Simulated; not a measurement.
Question: ZrCl2 in space group R3m (No. 160; Zr on 3a, Cl on 3a, Cl on 3a) is relaxed with the unnamed program at the r²SCAN+D4 level (PAW). What lattice parameters of the conventional cell result?

Answer: a = 3.396 Å, c = 19.696 Å.

Question: Give the free coordinates with the occupied sites.

Answer: In one choice of origin and axes:

```csv
atom,site,symmetry,x,y,z
Zr,3a,3m,0.0000,0.0000,0.0001
Cl,3a,3m,0.0000,0.0000,0.4203
Cl,3a,3m,0.0000,0.0000,0.2466
```

Question: Is it a metal or does it have a gap at this level?

Answer: A gap of 1.04 eV, indirect.

The workflow started from a Materials Project entry (that database holds measured and hypothetical structures alike); the Crystallography Open Database files this formula in space group No. 160, but the cells were not matched. Its standing as an ambient phase is unchecked. Symmetry was held in the r²SCAN+D4 relaxation; its stability against distortions is not shown here. No spin polarisation was allowed. Spin–orbit coupling is left out wherever it is not named.

Potentials: the later of the program's two PAW sets.
